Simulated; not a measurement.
A run. Input:

Input:
```yaml
crystal:
  lattice:
    - [2.2680029804, 1.3094321312, 4.1138338703]
    - [-2.2680029804, 1.3094321312, 4.1138338703]
    - [0.0, -2.6188642625, 4.1138338703]
  atoms:
    - { symbol: Bi, position: [0.2317027402, 0.2317027402, 0.2317027402] }
    - { symbol: Bi, position: [0.7682972598, 0.7682972598, 0.7682972598] }
kpoints:
  mp_grid: { grid: [11, 11, 11] }
hamiltonian:
  xc: r2scan
  pseudopotentials: { kind: paw }
scf:
  occupations: { method: gaussian, width: 0.1 }
relax:
  f_tol: 0.01
  max_steps: 60
  cell: { stress_tol: 0.004 }
output: { eigenvalues: true }
```

Output (shortened):

```
Pseudopotential: Bi, paw, valence charge 15
Functional definition: r2SCAN
Crystal: 2 atoms, lattice volume = 73.303 Å³
Basis set: ecut = 500 eV, 1857 PW (Γ), exchange–correlation on 144×144×144 points (64 copies of the dense FFT grid, shifted against one another)
Bands: 19, of which v1, the nominal top of the filled ones, is band 15 counted from 1 (14 counted from 0)
Symmetry: 12 space group operations
Space group: R-3m (ITA 166), of the structure as read, at distance tolerance 4.2e-5 Å
k-points: 146 of 1331
SCF 1 converged in 7 iterations: F = -24822.115855 eV  dr2 = 1.86e-8
relax step   1: F+E_penalty+E_count = -24822.11585534 eV  Δ(F+E_penalty+E_count) = +0.000e0 eV  max|allowed force component| = 3.027e-3 eV/Å  Δτ_max = 0.0000 Å  P = +0.029 GPa  Ω = 73.303 Å³  (7 SCF iters, dr2 threshold 1.00e-7 eV, accepted)
Crystal: 2 atoms, lattice volume = 73.364 Å³
SCF 2 converged in 5 iterations: F = -24822.115857 eV  dr2 = 3.03e-9
relax step   2: F+E_penalty+E_count = -24822.11585686 eV  Δ(F+E_penalty+E_count) = -1.520e-6 eV  max|allowed force component| = 8.474e-3 eV/Å  Δτ_max = 0.0005 Å  P = -0.013 GPa  Ω = 73.364 Å³  energy of the carried Pulay correction = -9.865e-6 eV  (5 SCF …
Crystal: 2 atoms, lattice volume = 73.366 Å³
SCF 3 converged in 6 iterations: F = -24822.115864 eV  dr2 = 3.59e-10
relax step   3: F+E_penalty+E_count = -24822.11586427 eV  Δ(F+E_penalty+E_count) = -7.409e-6 eV  max|allowed force component| = 5.008e-3 eV/Å  Δτ_max = 0.0004 Å  P = -0.002 GPa  Ω = 73.366 Å³  energy of the carried Pulay correction = -1.026e-5 eV  (6 SCF …
Crystal: 2 atoms, lattice volume = 73.437 Å³
SCF 4 converged in 8 iterations: F = -24822.115863 eV  dr2 = 2.18e-10
relax step   4: F+E_penalty+E_count = -24822.11586302 eV  Δ(F+E_penalty+E_count) = +1.246e-6 eV  max|allowed force component| = 1.106e-4 eV/Å  Δτ_max = 0.0013 Å  P = -0.006 GPa  Ω = 73.437 Å³  energy of the carried Pulay correction = -2.176e-5 eV  (8 SCF …
Crystal: 2 atoms, lattice volume = 73.423 Å³
SCF 5 converged in 5 iterations: F = -24822.115866 eV  dr2 = 4.52e-11
relax step   5: F+E_penalty+E_count = -24822.11586555 eV  Δ(F+E_penalty+E_count) = -2.524e-6 eV  max|allowed force component| = 1.248e-4 eV/Å  Δτ_max = 0.0000 Å  P = +0.004 GPa  Ω = 73.423 Å³  energy of the carried Pulay correction = -1.952e-5 eV  (5 SCF …
Crystal: 2 atoms, lattice volume = 73.429 Å³
SCF 6 converged in 4 iterations: F = -24822.115865 eV  dr2 = 4.16e-11
relax step   6: F+E_penalty+E_count = -24822.11586456 eV  Δ(F+E_penalty+E_count) = +9.924e-7 eV  max|allowed force component| = 3.700e-6 eV/Å  Δτ_max = 0.0001 Å  P = +0.000 GPa  Ω = 73.429 Å³  energy of the carried Pulay correction = -2.062e-5 eV  (4 SCF …
Crystal: 2 atoms, lattice volume = 73.429 Å³
SCF 7 converged in 9 iterations: F = -24822.115885 eV  dr2 = 8.13e-14
relax step   7: F+E_penalty+E_count = -24822.11588549 eV  Δ(F+E_penalty+E_count) = -2.093e-5 eV  max|allowed force component| = 2.410e-6 eV/Å  Δτ_max = 0.0000 Å  P = +0.000 GPa  Ω = 73.429 Å³  stress off target by 8.33e-4 GPa  SCF on the basis re-selected at …
SCF converged after 9 iterations
Free energy (F): -24822.115885 eV
Harris-Foulkes:  -24822.115885 eV  (|F-HF|=3.64e-12)
Internal energy: -24822.114992 eV  (E = F + TS)
E sigma→0 (E₀):  -24822.115439 eV
Entropy (-TS):   -0.000893 eV (-0.447 meV/atom)
Fermi energy:    9.099111 eV
--- Per-component energies (eV) ---
  E_band       = -254.983477
  E_kinetic    = 602.189198
  E_local      = -3193.162210  (includes V_loc(G=0)·N_el)
  E_nonlocal   = 1121.556118
  E_hartree    = 1048.238788
  E_xc         = -280.549836
  E_vxc        = -311.507278  (∫ρ·V_xc dr)
  E_paw        = -21377.910177  (= ΣΔE_a)
  E_vpaw       = -592.251151  (= ΣTr[D̂ρ^β])
  E_aug_tail   = -0.000547  (compensation charges beyond the density's cutoff)
  E_vtau       = 21.714821  (kinetic-family band-sum trace: ∫τ·v_τ [+ j·A + Jᵃ·Aᵃ] dr)
  E_ewald      = -2744.227421
  E_core_change = 1.751094  (= ΣΔE_core)
  E_smearing   = -0.000893  (= −TS)
  E_closure    = 0.000000  (closes the sum)
  Σ components = -24822.115885   (vs F -24822.115885, Δ=0.00e0)
--- Forces (eV/Å), atoms counted from 1 ---
  atom   1  Bi     0.00000000     0.00000000    -0.00000241
  atom   2  Bi     0.00000000     0.00000000     0.00000241
  max |Σ_I F_I| component: 4.63e-18 eV/Å
--- Stress (GPa, compression-positive) ---
        0.000207       0.000000       0.000000
        0.000000       0.000207       0.000000
        0.000000       0.000000       0.000833
  P = ⅓ Tr σ = 0.0004 GPa (0.004 kbar)
--- Band table (eV; the first three rows and the last of 146) ---
  k-point 0: bands = ["-14.6505", "-14.6505", "-14.4981", "-14.4981", "-14.4757", "-14.3070", "-14.2980", "-14.2980", "-14.1760", "-14.1760", "-4.4242", "1.2770", "7.3103", "7.8388", "7.8388", "11.3849", "11.9667", "11.9667", "15.1780"]
  k-point 1: bands = ["-14.6455", "-14.6430", "-14.4958", "-14.4933", "-14.4720", "-14.3108", "-14.3019", "-14.3000", "-14.1844", "-14.1812", "-4.3443", "1.1030", "7.3624", "7.7845", "7.8134", "11.3446", "11.6181", "11.8197", "14.8017"]
  k-point 2: bands = ["-14.6314", "-14.6209", "-14.4903", "-14.4796", "-14.4603", "-14.3234", "-14.3132", "-14.3045", "-14.2083", "-14.1959", "-4.1071", "0.6235", "7.4095", "7.7512", "7.7750", "10.7535", "11.2633", "11.4440", "14.5106"]
  k-point 145: bands = ["-14.5826", "-14.5809", "-14.4731", "-14.4702", "-14.4469", "-14.3323", "-14.3195", "-14.3178", "-14.2552", "-14.2517", "-3.3439", "-0.9749", "7.0457", "8.0974", "8.8373", "9.7014", "10.3647", "11.3920", "15.9311"]
--- Relaxed structure (6 steps of the walk, 6 accepted, 1 SCFs on fresh bases) ---
  F+E_penalty+E_count = -24822.11588549 eV   max|allowed force component| = 2.410e-6 eV/Å   (the final SCF, on the basis selected at the relaxed cell)
  cell:  # Å, volume = 73.4295 Å³
    - [2.2669446534450093, 1.3088211058877481, 4.12475366613009]
    - [-2.2669446534450093, 1.3088211058877481, 4.12475366613009]
    - [0.0, -2.6176422118256286, 4.124753666114183]
  atoms:
    - { symbol: Bi, position: [0.23160069040275244, 0.23160069040275244, 0.2316006904027525] }
    - { symbol: Bi, position: [0.7683993095972476, 0.7683993095972476, 0.7683993095972478] }
```

Cost: roughly 2.4 core-minutes on shared cores.

The cell was relaxed with r²SCAN under the symmetry of its start. Scalar-relativistic: spin–orbit coupling is off unless named, which matters more the heavier the elements.

Potentials: the later of the program's two PAW sets.

The program is a plane-wave DFT code.
